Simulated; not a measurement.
All numbers below come from an electronic-structure code, DFT PBE, scalar-relativistic, plane waves, PAW. All cells share a 420 eV cutoff and Γ-centred k meshes spaced at most about 0.3 Å⁻¹ (about 0.25 or finer for metals, 2π included). No spin polarisation.

The zero of energy is the elements' standard structures at the same level; no fitted shifts are applied.

Temperature and zero-point effects are left out.

The competitors are the elements and 17 reference phases of this chemical system (from databases or known types, among them Al21Pd8, Al2Ni3, Al2Pd, Al3Ni, Al3Ni2, Al3Ni5, Al3Pd, Al3Pd2), relaxed at the same level; other known phases may be missing.

Problem. Propose a crystal containing Al, Ni and Pd that lies within 0.1 eV/atom of the hull of database phases or under it, and is metallic.

Solution. Al3NiPd2, space group P-3m1 (No. 164), at -0.765 eV/atom against the elements, with no gap on its mesh. Around Al on a site of symmetry 3m lie 5 Pd at 2.56–2.68 Å, 3 Ni at 2.60 Å and 6 Al at 2.96–3.06 Å; Al on a site of symmetry -3m has 6 Pd at 2.62 Å, 2 Ni at 2.62 Å and 6 Al at 3.06 Å; around Ni lie 8 Al at 2.60–2.62 Å and 6 Pd at 3.02 Å; Pd has 8 Al at 2.56–2.68 Å, 3 Ni at 3.02 Å and 3 Pd at 3.03 Å.

```yaml
crystal:
  lattice:
    - [4.27108, 0.00000, 0.00000]
    - [-2.13554, 3.69886, 0.00000]
    - [0.00000, 0.00000, 5.24303]
  atoms:
    - { symbol: Al, position: [0.66667, 0.33333, 0.84415] }
    - { symbol: Al, position: [0.33333, 0.66667, 0.15585] }
    - { symbol: Al, position: [0.00000, 0.00000, 0.50000] }
    - { symbol: Ni, position: [0.00000, 0.00000, 0.00000] }
    - { symbol: Pd, position: [0.33333, 0.66667, 0.66755] }
    - { symbol: Pd, position: [0.66667, 0.33333, 0.33245] }
```

The lowest competing mixture:

```json
{"phase": "AlNi", "space group": "P4/mmm (No. 123)", "source": "Materials Project", "share of atoms": "0.3333", "ΔE_f (eV/atom)": "-0.653"}
{"phase": "AlPd", "space group": "P2_13 (No. 198)", "source": "Materials Project", "share of atoms": "0.6667", "ΔE_f (eV/atom)": "-0.901"}
```

The candidate lies 53 meV/atom above it (54 meV/atom from unrounded values). The candidate matches no cell in the subsets of the Crystallography Open Database and the Materials Project at hand. It is metastable at best. Whether it is a true minimum wasn't tested by phonons. The answer needn't be unique; the calculation gave this one.
